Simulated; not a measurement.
Input file for the unnamed code:

Unnamed-code input:
```yaml
crystal:
  lattice:
    - [0.0, 2.3256181275, 2.3256181275]
    - [2.3256181275, 0.0, 2.3256181275]
    - [2.3256181275, 2.3256181275, 0.0]
  atoms:
    - { symbol: Hf, position: [0.0, 0.0, 0.0] }
    - { symbol: C, position: [0.5, 0.5, 0.5] }
kpoints:
  mp_grid: { grid: [15, 15, 15] }
  band_path:
    path:
      - [[0.0, 0.0, 0.0], [0.5, 0.0, 0.5], [0.625, 0.25, 0.625]]  # Γ-X-U
      - [[0.375, 0.375, 0.75], [0.0, 0.0, 0.0], [0.5, 0.5, 0.5], [0.5, 0.25, 0.75], [0.5, 0.0, 0.5]]  # K-Γ-L-W-X
    npoints: 18
basis: { xc_grid: 2 }
hamiltonian:
  xc: pbe
  pseudopotentials: { kind: paw }
scf:
  n_extra_bands: 8
  convergence: { dr2_threshold: 0.0000000001 }
  occupations: { method: gaussian, width: 0.05 }
checkpoint: { write: metal.run }
output:
  forces: true
  stress: true
  eigenvalues: true
  cutoff_correction: 700 eV
  dos:
    e_range: [-15.0, 12.0]
    de: 0.05
    nscf_kmesh: { grid: [23, 23, 23] }
    projected: { site_lists: { cell: [C, Hf] } }
```

Output (shortened):

```
Pseudopotentials: kind: paw
Pseudopotential: Hf, paw, valence charge 26
Pseudopotential: C, paw, valence charge 4
Functional definition: PBE
Crystal: 2 atoms, lattice volume = 25.156 Å³
Basis set: ecut = 420 eV, 531 PW (Γ), exchange–correlation on 48×48×48 points (8 copies of the dense FFT grid, shifted against one another)
Bands: 23, of which v1, the nominal top of the filled ones, is band 15 counted from 1 (14 counted from 0)
Symmetry: 48 space group operations
Space group: Fm-3m (ITA 225), of the structure as read, at distance tolerance 2.9e-5 Å
k-points: 120 of 3375
Initial wavefunctions: pseudopotential atomic-orbital guess
Eigensolver: davidson
Functional: x = pbe(κ = 0.804, μ = 0.2195149727645171), c = pbe(β = 0.06672455060314922)
SCF iter   1: F=—  HF=-15974.141014 eV  |F-HF|=—  |Δ(HF+E_count)|=         —  Δρ=1.66e-3  dr2=6.72e-4  ethr=1.77e-3  ⟨swp⟩=5.3  Hψ=11785  notcnv=0  defer=67
all-band conjugate gradients solve this SCF's bands
preconditioner: auto → Kerker (q_TF=auto, 2.810 Å⁻¹)
SCF iter   2: F=—  HF=-15974.140692 eV  |F-HF|=—  |Δ(HF+E_count)|=   3.23e-4  Δρ=8.35e-4  dr2=1.25e-4  ethr=2.24e-6  ⟨swp⟩=2.2  Hψ=5094  notcnv=0  defer=151
SCF iter   3: F=—  HF=-15974.140709 eV  |F-HF|=—  |Δ(HF+E_count)|=   1.68e-5  Δρ=3.80e-4  dr2=1.57e-5  ethr=4.18e-7  ⟨swp⟩=2.0  Hψ=4217  notcnv=0  defer=151
SCF iter   4: F=—  HF=-15974.140694 eV  |F-HF|=—  |Δ(HF+E_count)|=   1.45e-5  Δρ=2.24e-4  dr2=5.57e-6  ethr=5.24e-8  ⟨swp⟩=2.7  Hψ=4727  notcnv=0  defer=151
SCF iter   5: F=—  HF=-15974.140694 eV  |F-HF|=—  |Δ(HF+E_count)|=   4.10e-7  Δρ=3.12e-5  dr2=2.54e-7  ethr=1.86e-8  ⟨swp⟩=2.3  Hψ=3935  notcnv=0  defer=151
SCF iter   6: F=—  HF=-15974.140695 eV  |F-HF|=—  |Δ(HF+E_count)|=   3.24e-7  Δρ=1.54e-5  dr2=7.27e-8  ethr=8.48e-10  ⟨swp⟩=3.0  Hψ=4880  notcnv=0  defer=151
SCF iter   7: F=—  HF=-15974.140695 eV  |F-HF|=—  |Δ(HF+E_count)|=   7.21e-8  Δρ=5.43e-6  dr2=9.80e-9  ethr=2.42e-10  ⟨swp⟩=2.1  Hψ=4145  notcnv=0  defer=151
SCF iter   8: F=—  HF=-15974.140695 eV  |F-HF|=—  |Δ(HF+E_count)|=   1.87e-8  Δρ=1.38e-6  dr2=5.43e-10  ethr=3.27e-11  ⟨swp⟩=2.5  Hψ=4469  notcnv=0  defer=151
SCF iter   9: F=-15974.140695 eV  HF=-15974.140695 eV  |F-HF|=4.73e-11  |Δ(HF+E_count)|=   1.48e-9  Δρ=2.20e-7  dr2=1.23e-11  ethr=1.00e-12  ⟨swp⟩=9.5  Hψ=13644  notcnv=0
SCF 1 converged in 9 iterations: F = -15974.140695 eV  dr2 = 1.23e-11
NSCF: frozen V_eff on 110 k-points
NSCF: frozen V_eff on 364 k-points
SCF converged after 9 iterations
Free energy (F): -15974.140695 eV
Harris-Foulkes:  -15974.140695 eV  (|F-HF|=4.73e-11)
Internal energy: -15974.139857 eV  (E = F + TS)
E sigma→0 (E₀):  -15974.140276 eV
Entropy (-TS):   -0.000838 eV (-0.419 meV/atom)
Estimated correction to a cutoff of 700 eV: -0.004360 eV
Fermi energy:    20.086142 eV
--- Per-component energies (eV) ---
  E_band       = 111.151424
  E_kinetic    = 511.347435
  E_local      = -4989.184760  (includes V_loc(G=0)·N_el)
  E_nonlocal   = -1216.959621
  E_hartree    = 2358.318460
  E_xc         = -348.935530
  E_vxc        = -326.973038  (∫ρ·V_xc dr)
  E_paw        = -7026.684348  (= ΣΔE_a)
  E_vpaw       = 1416.284749  (= ΣTr[D̂ρ^β])
  E_aug_tail   = 0.000006  (compensation charges beyond the density's cutoff)
  E_ewald      = -5262.041497
  E_smearing   = -0.000838  (= −TS)
  E_closure    =  0.000000  (closes the sum)
  Σ components = -15974.140695   (vs F -15974.140695, Δ=0.00e0)
  [band-id]    e_kinetic+e_local+e_nonlocal+2·e_hartree+e_vxc+e_vpaw+e_augmentation_tail = 111.151691   (vs E_band 111.151424, Δ=2.67e-4)
--- Forces (eV/Å), atoms counted from 1 ---
  atom   1  Hf     0.00000000     0.00000000     0.00000000
  atom   2  C      0.00000000     0.00000000     0.00000000
  max |Σ_I F_I| component: 0.0 eV/Å
--- Stress (GPa, compression-positive) ---
       -0.000421       0.000000       0.000000
        0.000000      -0.000421       0.000000
        0.000000       0.000000      -0.000421
  P = ⅓ Tr σ = -0.0004 GPa (-0.004 kbar)
  The stress holds the Pulay correction. Without it, at fixed plane waves, as pw.x and ABINIT print it: P = -0.2388 GPa
  The stress includes an estimate of the error left by incomplete SCF convergence (largest component -0.0002 GPa).
--- Band table (eV; the first three rows and the last of 120) ---
  k-point 0: bands = ["-41.0200", "-9.4749", "-9.4749", "-9.4749", "7.7847", "9.0170", "9.0257", "9.0257", "9.0257", "9.1062", "9.1062", "9.1062", "21.1529", "21.1529", "21.1529", "21.4732", "21.4732", "21.4732", "23.4712", "23.4712", "26.8767", "31.0775", "44.3922"]
  k-point 1: bands = ["-41.0182", "-9.5061", "-9.4779", "-9.4779", "7.8930", "9.0187", "9.0283", "9.0283", "9.0283", "9.1038", "9.1038", "9.1063", "20.3180", "20.5739", "20.5739", "21.7200", "21.7200", "22.0284", "24.0325", "24.0325", "27.1337", "31.3880", "42.7765"]
  k-point 2: bands = ["-41.0133", "-9.5930", "-9.4863", "-9.4863", "8.2021", "9.0233", "9.0358", "9.0358", "9.0424", "9.0970", "9.0970", "9.1066", "19.1765", "19.7081", "19.7081", "22.0923", "22.0923", "22.4659", "25.1998", "25.1998", "27.7874", "32.2401", "40.5783"]
  k-point 119: bands = ["-40.9666", "-9.9044", "-9.8787", "-9.7085", "9.0044", "9.0475", "9.0549", "9.0576", "9.0741", "9.0819", "9.0829", "10.5120", "16.8984", "17.3657", "17.5813", "23.4093", "24.1067", "26.7942", "27.2830", "28.3647", "33.1739", "34.0361", "34.4313"]
  band table: 23 of 23 bands, residual norms ≤ 1.0e-3 eV
```

Cost: about 16 core-seconds (a rough figure) on shared cores.

Symmetry was held in the PBE relaxation. The run is not spin-polarised. Scalar-relativistic: spin–orbit coupling is off unless named, which matters more the heavier the elements.

Potentials: the later of the program's two PAW sets.

The unnamed code is a plane-wave DFT program.
